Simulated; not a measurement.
LaZn single point

input.yaml

```yaml
crystal:
  lattice:
    - [3.573673, 0.0, 0.0]
    - [0.0, 3.573673, 0.0]
    - [0.0, 0.0, 3.573673]
  atoms:
    - { symbol: Zn, position: [0.0, 0.0, 0.0] }
    - { symbol: La, position: [0.5, 0.5, 0.5] }
  symmetry: { tolerance: 0.0003 }
kpoints:
  mp_grid: { grid: [9, 9, 9], shift: [0, 0, 0] }
  band_path:
    path:
      - [0.0, 0.0, 0.0]
      - [0.0, 0.5, 0.0]
      - [0.5, 0.5, 0.0]
      - [0.0, 0.0, 0.0]
      - [0.5, 0.5, 0.5]
      - [0.0, 0.5, 0.0]
      - [0.5, 0.5, 0.5]
      - [0.5, 0.5, 0.0]
    npoints: 8
magnetization:
  spin_polarized: false
scf:
  occupations: { method: fermi_dirac }
  lower_state_search: "off"
  max_iter: 200
hamiltonian:
  pseudopotentials: { kind: paw }
  xc: pbesol
basis:
  ecutwfc: 420
  fft_grid_basis: typed
output:
  forces: true
  stress: true
  eigenvalues: true
  bader: true
  populations: true
  elf: true
  write_potential: true
  volumetric_format: npy
  dos:
    e_range: [-12, 8]
    de: 0.05
    projected: { site_lists: { La: [La], Zn: [Zn] } }
checkpoint:
  read: saved_state
```

The run starts from an earlier solution of this cell. 

Output (shortened):

```
La: projections on atomic orbitals take those of the free atom [Kr 4d10] 4f0 5s2 5p6 5d1 6s2, of charge +0.00 (hamiltonian.pseudopotentials.projection_atoms); the dataset's partial waves leave at most 1.9e-5 of an orbital's norm unspanned inside its sphere
Pseudopotentials: kind: paw
Pseudopotential: Zn, paw, valence charge 12, recommended cutoff 420 eV (normal), Zn.paw
Pseudopotential: La, paw, valence charge 11, recommended cutoff 420 eV (normal), La.paw
Functional definition: PBEsol
  exchange = pbesol_x
  correlation = pbesol_c
Crystal: 2 atoms, lattice volume = 45.640 Å³
Basis set: ecut = 420 eV, 895 PW (Γ), exchange–correlation on 48×48×48 points (8 copies of the dense FFT grid, shifted against one another)
Bands: 16, of which v1, the nominal top of the filled ones, is band 12 counted from 1 (11 counted from 0)
Symmetry: 48 space group operations
Space group: Pm-3m (ITA 221), of the structure as read, at distance tolerance 1.1e-3 Å
k-points: 35 of 729
Initial density: read from a saved state, or passed on in memory by an earlier SCF of this step, an earlier step, the calling program or the single point that the run made first
Functional: x = pbesol(κ = 0.804, μ = 0.1235), c = pbesol(β = 0.046)
Free energy (F): -9442.6744 eV
Harris-Foulkes:  -9442.6744 eV  (|F-HF|=3.30e-9)
Internal energy: -9442.6038 eV  (E = F + TS)
E sigma→0 (E₀):  -9442.6391 eV
Entropy (-TS):   -0.0706 eV (-35.278 meV/atom)
Fermi energy:    12.5934 eV
--- Stress (GPa, compression-positive) ---
        6.2691       0.0000       0.0000
        0.0000       6.2691       0.0000
        0.0000       0.0000       6.2691
  P = ⅓ Tr σ = 6.2691 GPa (62.691 kbar)
--- Bader charges: 2 sites ---
  site symbol  charge [e]  shift [e]
     0     Zn     -0.8589     0.0000
     1     La      0.8589     0.0000
```

Origin: a known structure type with other elements, at an estimated volume, so it need not be a known compound. Caveats: f levels without a U or exact exchange are poorly placed.

Time and hardware: the run behind this (2 atoms in its input) took 11 s of wall time on one thread (processor not recorded). The program was a development build.
